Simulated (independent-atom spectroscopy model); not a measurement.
# Neutron scattering length density of CeMg₂

Material: CeMg₂, density 3.908 g/cm³ (from a DFT-relaxed cell). Computed from tabulated neutron scattering lengths and cross sections; absorption goes as the wavelength, and magnetic scattering is left out.

Wavelength 0.5 Å.

- Scattering length density: 1.94 × 10⁻⁶ Å⁻²
- Critical q: 0.00988 Å⁻¹
- Absorption coefficient: 0.00262 cm⁻¹
- Incoherent coefficient: 0.00199 cm⁻¹
- N × coherent cross section (no crystal structure): 0.127 cm⁻¹
- 1/e length, absorption and incoherent: 2170 mm
- X-ray scattering length density at Cu Kα (rₑNΣf₁, Henke): 28.3 × 10⁻⁶ Å⁻²
